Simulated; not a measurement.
Name crystals whose computed values (PBE (plane waves, PAW)) fall in these windows: gap (eV) 5.4 to 7.5; electron conductivity mass (mₑ) 0.45 to 0.55; B₀ by P(V) fit (GPa) 50 to 64.



```tsv
crystal	gap (eV)	electron conductivity mass (mₑ)	B₀ by P(V) fit (GPa)
BaF2, fluorite	6.73	0.49	53.9
RbAlF4, P4/mmm (Rb on 1a, Al on 1d, F on 2h, F on 2e)	6.86	0.50	52.2
```
Others may fit too.

Standing as an ambient phase not checked: RbAlF4, P4/mmm (Rb on 1a, Al on 1d, F on 2h, F on 2e). All cells were relaxed under the symmetry of their starts (and spin orders); stability against distortions was not tested throughout. Scalar-relativistic: spin–orbit coupling is off unless named, which matters more the heavier the elements.

Potentials: the later of the program's two PAW sets.
